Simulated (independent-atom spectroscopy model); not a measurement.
SrMgNiH₄: microprobe k-ratios

Material: SrMgNiH₄, density 3.501 g/cm³ (from a DFT-relaxed cell). k-ratios are calculated against notional pure-element standards by Monte Carlo with 8000 tracks; absorption is included, secondary fluorescence is not, and H to Be give no line.

Input settings:

```yaml
task: "epma"
elements: ["Sr", "Mg", "Ni", "H"]
counts: [1, 1, 1, 4]
density: 3.501   # g/cm^3
beam_energy: 15.0   # keV
take_off_angle: 40   # deg
```

Beam 15 keV at normal incidence, take-off angle 40°.

| line | mass share (%) | k-ratio | k / mass fraction | escaping fraction | mean depth (nm) |
| --- | --- | --- | --- | --- | --- |
| Sr Lα | 50.2 | 0.372 | 0.74 | 0.67 | 470 |
| Mg Kα | 13.9 | 0.0847 | 0.61 | 0.48 | 490 |
| Ni Kα | 33.6 | 0.329 | 0.98 | 0.98 | 320 |

Run: 0.72 s of CPU time on 1 thread of Intel(R) Xeon(R) Processor @ 2.60GHz (shared host), peak memory 0.87 GiB. The time includes the standards where they had not yet been cached.
